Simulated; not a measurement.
# Vacancy hop by nudged elastic band: NaGa₄

Launch command:

```bash
dft run input.yaml --threads 4 --pin off --max-ram 8192MiB --backend cpu --events-out ev --progress --plain --runs-dir out
```

input.yaml:

```yaml
crystal:
  lattice:
    - [0.0, 8.40273, 3.8e-07]
    - [8.40273, 0.0, 3.8e-07]
    - [2.10068275, 2.10068275, -5.56633681]
  atoms:
    - { symbol: Ga, position: [0.19140359, 0.19125411, 0.23798547] }
    - { symbol: Ga, position: [0.30741033, 0.31161486, 0.76285876] }
    - { symbol: Na, position: [0.00064382, 0.00286525, -0.00396131] }
    - { symbol: Ga, position: [0.37382381, 0.11921849, 0.50256242] }
    - { symbol: Ga, position: [0.1253291, 0.37329198, 0.50422251] }
    - { symbol: Ga, position: [0.1912682, 0.68910484, 0.23913683] }
    - { symbol: Ga, position: [0.30925918, 0.80258333, 0.77060274] }
    - { symbol: Na, position: [-0.00227462, 0.498902, 0.00415044] }
    - { symbol: Ga, position: [0.37667604, 0.62821122, 0.49613009] }
    - { symbol: Ga, position: [0.12662858, 0.87652382, 0.49995157] }
    - { symbol: Ga, position: [0.68659959, 0.18912529, 0.2459656] }
    - { symbol: Ga, position: [0.80952084, 0.31133981, 0.76643078] }
    - { symbol: Na, position: [0.49443025, -0.00096016, 0.00352785] }
    - { symbol: Ga, position: [0.87374733, 0.12778795, 0.49921147] }
    - { symbol: Ga, position: [0.62104605, 0.37898203, 0.50333534] }
    - { symbol: Ga, position: [0.69242222, 0.68886808, 0.24076241] }
    - { symbol: Ga, position: [0.81121266, 0.80642941, 0.7631012] }
    - { symbol: Ga, position: [0.87479879, 0.62916318, 0.49680063] }
    - { symbol: Ga, position: [0.62298238, 0.87780383, 0.49709624] }
kpoints:
  mp_grid: { grid: [2, 2, 3] }
magnetization:
  spin_polarized: false
scf:
  occupations: { method: gaussian, width: 0.1 }
hamiltonian:
  pseudopotentials: { kind: paw }
  xc: pbe
basis:
  ecutwfc: 420
neb:
  images: 5
  relax_end_points: true
  climbing: true
  f_tol: 0.1
  max_iterations: 40
  order_check: false
  final_atoms:
    - { symbol: Ga, position: [0.19140359, 0.19125411, 0.23798547] }
    - { symbol: Ga, position: [0.30741033, 0.31161486, 0.76285876] }
    - { symbol: Na, position: [0.00064382, 0.00286525, -0.00396131] }
    - { symbol: Ga, position: [0.37382381, 0.11921849, 0.50256242] }
    - { symbol: Ga, position: [0.1253291, 0.37329198, 0.50422251] }
    - { symbol: Ga, position: [0.1912682, 0.68910484, 0.23913683] }
    - { symbol: Ga, position: [0.30925918, 0.80258333, 0.77060274] }
    - { symbol: Na, position: [-0.00227462, 0.498902, 0.00415044] }
    - { symbol: Ga, position: [0.37667604, 0.62821122, 0.49613009] }
    - { symbol: Ga, position: [0.12662858, 0.87652382, 0.49995157] }
    - { symbol: Ga, position: [0.68659959, 0.18912529, 0.2459656] }
    - { symbol: Ga, position: [0.80952084, 0.31133981, 0.76643078] }
    - { symbol: Na, position: [0.49996235, -0.49561348, -0.00414656] }
    - { symbol: Ga, position: [0.87374733, 0.12778795, 0.49921147] }
    - { symbol: Ga, position: [0.62104605, 0.37898203, 0.50333534] }
    - { symbol: Ga, position: [0.69242222, 0.68886808, 0.24076241] }
    - { symbol: Ga, position: [0.81121266, 0.80642941, 0.7631012] }
    - { symbol: Ga, position: [0.87479879, 0.62916318, 0.49680063] }
    - { symbol: Ga, position: [0.62298238, 0.87780383, 0.49709624] }
```

Origin of the cell: a database entry, scaled a little.

The cell is 2×2×1 cells of NaGa4 with one Na taken out; atom 13 (Na) hops into the empty site, 4.17 Å away before the end points are relaxed. All atoms were shaken by about 0.02 Å first.

Output (shortened):

```
Warning: neb: disabling space-group detection — the band's intermediate images generally break the endpoint symmetry, so no spatial operation reduces the k-mesh or symmetrises the density, ex […]
Pseudopotentials: kind: paw
Pseudopotential: Ga, paw, valence charge 13, recommended cutoff 420 eV (normal), Ga.paw
Pseudopotential: Na, paw, valence charge 9, recommended cutoff 420 eV (normal), Na.paw
Functional definition: PBE
  exchange = pbe_x(kappa = kappa, mu = beta*pi^2/3)
  correlation = pbe_c(beta = beta)
parallel-image band execution: 4 concurrent image workers
NEB image 0
Crystal: 19 atoms, lattice volume = 393.016 Å³
Basis set: ecut = 420 eV, 7709 PW (Γ), exchange–correlation on 120×120×90 points (8 copies of the dense FFT grid, shifted against one another)
Bands: 141, of which v1, the nominal top of the filled ones, is band 118 counted from 1 (117 counted from 0)
[… 6 lines left out …]
Initial density: superposition of atomic densities (neutral atoms: chi_scale 0, normalization atom), corrected by the library's trained network
Functional: x = pbe(κ = 0.804, μ = 0.219515), c = pbe(β = 0.066725)
SCF iter   1: F=—  HF=-64988.232628 eV  Δρ=3.38e-3  dr2=2.08e-1  defer=28
SCF iter   2: F=—  HF=-64988.169707 eV  Δρ=2.04e-3  dr2=1.80e-2  defer=120
SCF iter   3: F=—  HF=-64988.169947 eV  Δρ=1.04e-3  dr2=6.85e-3  defer=120
[… 3 lines left out …]
SCF iter   7: F=—  HF=-64988.167337 eV  Δρ=1.32e-5  dr2=1.31e-6  defer=116
SCF iter   8: F=—  HF=-64988.167337 eV  Δρ=6.10e-6  dr2=1.84e-7  defer=116
SCF iter   9: F=-64988.167337 eV  HF=-64988.167337 eV  Δρ=2.13e-6  dr2=3.69e-8
NEB iter   1: max|band force component| = 1.732e0 eV/Å  barrier→ = 2.4984 eV  barrier← = 2.4983 eV  Δτ_max = 0.1375 Å  (62 SCF iters)
NEB iter   2: max|band force component| = 7.611e-1 eV/Å  barrier→ = 1.7386 eV  barrier← = 1.7386 eV  Δτ_max = 0.1536 Å  (38 SCF iters)
NEB iter   3: max|band force component| = 2.271e-1 eV/Å  barrier→ = 1.4093 eV  barrier← = 1.4093 eV  CI = image 3  Δτ_max = 0.1709 Å  (40 SCF iters)
NEB iter   4: max|band force component| = 1.000e-1 eV/Å  barrier→ = 1.2621 eV  barrier← = 1.2620 eV  CI = image 3  Δτ_max = 0.1294 Å  (40 SCF iters)
NEB iter   5: max|band force component| = 5.068e-2 eV/Å  barrier→ = 1.2146 eV  barrier← = 1.2145 eV  CI = image 3  Δτ_max = 0.0288 Å  (37 SCF iters)
NEB iter   6: max|band force component| = 7.141e-2 eV/Å  barrier→ = 1.2106 eV  barrier← = 1.2106 eV  CI = image 3  Δτ_max = 0.0000 Å  (6 SCF iters)
--- NEB band (7 images, 6 band iterations, 223 SCF iterations, 59 more in tests of the images' electronic states and relaxations of end points) ---
  forward barrier  = 1.210646 eV
  backward barrier = 1.210576 eV
  lagrangian_above_aufbau_ev (what the smearing adds, to first order; not taken off the barriers): saddle image -0.009654 eV, end points -0.021511 and -0.021311 eV
  climbing image's point = of an order that was not read
  energies are F+E_penalty+E_count in eV, relative to image 0
  image     s (Å)  Δ vs image 0  max|band force component| (eV/Å)
      0    0.0000      0.000000                                 —
      1    0.9013      0.158355                          1.661e-2
      2    1.8030      0.811749                          7.141e-2
  *   3    2.7234      1.210646                          2.608e-2
      4    3.6449      0.810848                          7.097e-2
      5    4.5475      0.157323                          1.769e-2
      6    5.4498      0.000070                                 —
```

The converged band:

| image | path over all atoms (Å) | ΔF (eV) | Na x | y | z (Å) |
| --- | --- | --- | --- | --- | --- |
| 0 | 0.00 | 0.000 | 0.00 | 4.20 | -0.01 |
| 1 | 0.90 | 0.158 | -0.44 | 4.14 | 0.00 |
| 2 | 1.80 | 0.812 | -1.22 | 4.17 | 0.00 |
| 3 | 2.72 | 1.211 | -2.10 | 4.20 | -0.01 |
| 4 | 3.64 | 0.811 | -2.97 | 4.23 | -0.02 |
| 5 | 4.55 | 0.157 | -3.75 | 4.26 | -0.02 |
| 6 | 5.45 | 0.000 | -4.19 | 4.20 | -0.01 |

Highest image (3), forces in eV/Å:

```xyz
19
Lattice="0.000 8.403 0.000 8.403 0.000 0.000 2.101 2.101 -5.566" Properties=species:S:1:pos:R:3:forces:R:3 pbc="T T T" image=3
Ga    2.295    2.353   -1.198   -0.005   -0.006    0.005
Ga    4.276    4.329   -4.354    0.001    0.003   -0.001
Na    0.282    0.088   -0.017   -0.002   -0.013    0.001
Ga    2.083    4.234   -3.002   -0.001    0.007    0.011
Ga    4.199    2.096   -2.905   -0.010   -0.007   -0.005
Ga    6.129    1.673   -1.283    0.004   -0.012   -0.008
Ga    8.355    3.750   -4.359   -0.003   -0.026    0.002
Na    3.929   -0.092    0.002    0.002    0.013   -0.001
Ga    6.334    4.181   -2.859    0.007    0.011    0.005
Ga    8.395    2.204   -2.295    0.002    0.004   -0.018
Ga    2.036    6.171   -1.227   -0.001   -0.003    0.001
Ga    4.017    8.147   -4.384    0.005    0.006   -0.005
Na   -2.096    4.200   -0.008    0.000    0.000    0.000
Ga    2.113    8.404   -2.677    0.010    0.007    0.005
Ga    4.229    6.266   -2.579    0.001   -0.007   -0.011
Ga    6.359    6.750   -1.223    0.003    0.026   -0.001
Ga    8.586    8.827   -4.298   -0.004    0.012    0.009
Ga    6.319    8.296   -3.286   -0.002   -0.004    0.017
Ga    8.381    6.319   -2.723   -0.007   -0.011   -0.006
```

Barrier of this path: 1.21 eV forwards, 1.21 eV backwards, after 6 band iterations.

Caveats: no moments, though an odd count or open d shells may carry them; the k mesh is coarse if the cell is a metal; a small cell with a neutral vacancy and no spin, whose shape can make like sites unlike; the cell is held at a rescaled volume, and strain moves barriers; the hop was drawn among near neighbours and need not be the easiest path; few images and a loose tolerance, and neither the top nor the ends were tested for their order.

The run took 17 min on 4 threads of Arm Neoverse N1 (shared host), peak memory 3.1 GiB, from the program's own first density.
